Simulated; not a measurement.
**GdTiO3, before and after**

Recipe of this trial structure of GdTiO3: random cell by space group and Wyckoff sites (P6/mmm, No. 191). Its size is a rough estimate.

POSCAR.start

```
Gd Ti O
1.0
     4.12570    0.00000    0.00000
    -2.06285    3.57297    0.00000
     0.00000    0.00000    5.23492
Gd Ti O
1 1 3
Direct
  0.00000 0.00000 0.50000
  0.00000 0.00000 0.00000
  0.50000 0.00000 0.00000
  0.00000 0.50000 0.00000
  0.50000 0.50000 0.00000
```

The calculation used an electronic-structure code, DFT PBE, scalar-relativistic, plane waves, PAW. Cutoff 420 eV, Gaussian smearing, Γ-centred meshes. Cell and atoms relax first on a coarse mesh and then on a finer one. In between, the cell is made exact in the group found at 0.06 Å. In metals the finer mesh still leaves noise of several meV/atom or more. The steps can't lower the symmetry of their start, moments included. Collinear spin, starting moments -7 1 0 0 0 μB in the order of the atoms.

POSCAR.end

```
Gd Ti O
1.0
     4.10774    0.00000    0.00000
    -2.05387    3.55741    0.00000
     0.00000    0.00000    6.21898
Gd Ti O
1 1 3
Direct
  0.00000 0.00000 0.50000
  0.00000 0.00000 0.00000
  0.50000 0.00000 0.00000
  0.00000 0.50000 0.00000
  0.50000 0.50000 0.00000
```

The symmetry stays P6/mmm (No. 191). The volume per atom grows by 17.8 %, from 15.4 to 18.2 Å³. The shortest distance goes from 2.06 Å (Ti–O and O–O) to 2.05 Å (Ti–O and O–O). The ratio c/a of the conventional cell changes by a factor of 1.19. The energy falls by about 0.12 eV/atom (the start's value is from the coarse mesh).

```yaml
Volume_per_atom: 18.18 Å³
Density: 4.62 g/cm³
Energy_over_the_elements: −0.51 eV/atom
Gap_on_the_12×12×6_mesh_of_the_5-atom_cell: 0 eV (a metal)
Net_moment_per_atom: 1.48 μB
Moment_by_site: Gd -7.0 μB
```

Energies over the elements count from the elements' standard structures at the same level (O₂ as a molecule), with no fitted energy shifts.

The last run used collinear spin and Gaussian smearing of 0.10 eV. In such compounds of Gd and Ti a zero gap at this level may well be an artefact, since no Hubbard U is applied. The magnetic state reached may not be the lowest. Symmetry constrained the relaxation, so the result can be a saddle point. In all, the 3 runs took 10 min on 1 thread of Arm Neoverse N1 (shared host). Another cell of GdTiO3 relaxed alike, in P4mm, lies 2.55 eV/atom lower, so this cell isn't the stable form at this level.
